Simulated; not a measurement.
# Ti₃As₄ and its competing phases

Theory: DFT PBE, scalar-relativistic, plane waves, PAW. Settings: cutoff 420 eV, Γ-centred meshes spaced at most about 0.3 Å⁻¹, and about 0.25 Å⁻¹ or finer for metals (2π included), Gaussian smearing. No spin polarisation.

The zero of energy is the elements' standard structures at the same level; no fitted shifts are applied.

All energies are static (0 K, no zero-point motion). The reference form of As is held partly by dispersion forces, which this level lacks.

The competitors are the elements and 4 reference phases of this chemical system (from databases or known types: Ti3As, Ti4As3, Ti5As3, TiAs), relaxed at the same level; other known phases may be missing.

The candidate was reached from: Ge3As4 type (P-43m).

```xyz
7
Lattice="5.5979 0.0000 0.0000 0.0000 5.5979 0.0000 0.0000 0.0000 5.5979" Properties=species:S:1:pos:R:3 pbc="T T T"
Ti    0.0000    0.0000    2.7990
Ti    2.7990    0.0000    0.0000
Ti    0.0000    2.7990    0.0000
As    4.1094    4.1094    4.1094
As    1.4886    1.4886    4.1094
As    1.4886    4.1094    1.4886
As    4.1094    1.4886    1.4886
```

The lowest competing mixture at this composition:

| phase | space group | source | share of atoms | ΔE_f (eV/atom) |
| --- | --- | --- | --- | --- |
| As | - | element | 0.1429 | -0.0010 |
| TiAs | P6_3/mmc (No. 194) | Materials Project | 0.8571 | -0.930 |

The lowest database cell of As (-0.0010) lies slightly below the reference, hence the non-zero entry.

Problem. What are the hull's energy here, the candidate's formation energy and its margin?

Solution. The hull lies at -0.797 eV/atom, the weighted sum of the last column. The candidate has -0.181 eV/atom, which is 0.62 eV/atom above it. The candidate matches no cell in the subsets of the Crystallography Open Database and the Materials Project at hand. A phase this far over the hull is unlikely to be made.
